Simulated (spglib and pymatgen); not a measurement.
**RbCdF3: a form to analyse**

This cell was written in a non-standard basis with a shifted origin.

```yaml
crystal:
  lattice:
    - [-1.84841, 3.91619, 0.90954]
    - [3.73859, 6.15555, 2.62172]
    - [3.32101, 2.05148, -2.08392]
  atoms:
    - { symbol: Cd, position: [0.40815, 0.63976, 0.27099] }
    - { symbol: F, position: [0.90815, 0.63976, 0.27099] }
    - { symbol: F, position: [0.90815, 0.13976, 0.77099] }
    - { symbol: F, position: [0.40815, 0.63976, 0.77099] }
    - { symbol: Rb, position: [0.40815, 0.13976, 0.27099] }
```

**Question.** Find the space group, the conventional cell and the occupied Wyckoff positions.

**Answer.** Cubic, point group m-3m, Pearson symbol cP5, cubic perovskite structure; the primitive cell holds 5 atoms. Sites, in one of the equivalent choices of origin:

Space group Pm-3m (No. 221); a = b = c = 4.4250 Å, α = β = γ = 90.00°

| atom | site | symmetry | x | y | z |
|---|---|---|---|---|---|
| Rb | 1a | m-3m | 0.0000 | 0.0000 | 0.0000 |
| Cd | 1b | m-3m | 0.5000 | 0.5000 | 0.5000 |
| F | 3c | 4/mm.m | 0.0000 | 0.5000 | 0.5000 |

The structure is the DFT-relaxed one (GGA, GGA+U or r2SCAN) of Materials Project entry mp-6951. Analysis: spglib and pymatgen, 0.01 Å.
